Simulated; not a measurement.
Eu3Si (antiAuCu3 structure)

Method: PBE+U (U_eff = 6 eV on Eu 4f), scalar-relativistic; collinear spin; PAW, 420 eV, Γ-centred 6×6×6 mesh, 0.05 eV Gaussian smearing. The datasets are the program's generated set soft_2.

```yaml
crystal:
  lattice:
    - [5.00062, 0.00000, 0.00000]
    - [0.00000, 5.00062, 0.00000]
    - [0.00000, 0.00000, 5.00062]
  atoms:
    - { symbol: Eu, position: [0.00000, 0.50000, 0.50000] }
    - { symbol: Eu, position: [0.50000, 0.50000, 0.00000] }
    - { symbol: Eu, position: [0.50000, 0.00000, 0.50000] }
    - { symbol: Si, position: [0.00000, 0.00000, 0.00000] }
```

The cell came from substitution into a structure type; no database entry of this phase was matched, which doesn't show that none exists.

Magnetic state: ferromagnetic, site spin moments Eu 7.09; Si -0.18 μB.

The cell above was scaled in volume, its shape and atoms being fixed by the lattice's symmetry. Energies are counted from the cell above.

Cell and atoms are those of this level's equilibrium.

| V (Å³/atom) | ΔE (meV/atom) | P (GPa) | largest moment (μB) |
| --- | --- | --- | --- |
| 29.54 | 9.0 | 1.7 | 7.09 |
| 30.01 | 4.7 | 1.2 | 7.09 |
| 30.64 | 1.1 | 0.6 | 7.09 |
| 31.26 | 0.0 | 0.0 | 7.09 |
| 31.89 | 1.0 | -0.5 | 7.10 |
| 32.51 | 4.1 | -1.0 | 7.10 |
| 33.45 | 11.9 | -1.6 | 7.10 |
| 34.39 | 23.0 | -2.2 | 7.10 |

What do the points give for the equilibrium volume, the bulk modulus and its pressure derivative (third-order Birch–Murnaghan)?

V0 = 31.26 Å³/atom, B0 = 28 GPa, B0′ isn't fixed: the energies give 4.3, and a fit of the pressures differs by over 0.35.

B0·V0 = 27.8 GPa × 31.26 Å³ = 5.43 eV/atom sets the scale: near the minimum ΔE ≈ ½ B0 V0 x², with x = V/V0 − 1, and a pressure of 0.28 GPa squeezes the volume by about 1 %. At the ends of the curve: x = −5.5 % predicts 8.2 meV/atom and the run gives 9.0; x = +10.0 % predicts 27.2 meV/atom and the run gives 23.0. The lopsidedness is anharmonic: atoms resist being pushed together more than being pulled apart.

For elements this heavy, spin–orbit coupling would shift levels and gaps; it isn't included here. The run wasn't fully tested for a lower electronic state. Site moments are of spin, integrated over atomic spheres. The moments were started parallel, and the real magnetic order may be another.

Timing: 8 of the runs behind this (inputs of 4 atoms) needed 19 to 54 s of wall time each (median 21 s), on 2 threads of Arm Neoverse V2. Launch command: `dft run input.yaml --threads 2 --pin off --max-ram 2662MiB --backend cpu --events-out ev --progress --plain --runs-dir out`. The hosts were shared, so the times are rough. The program was a development build.
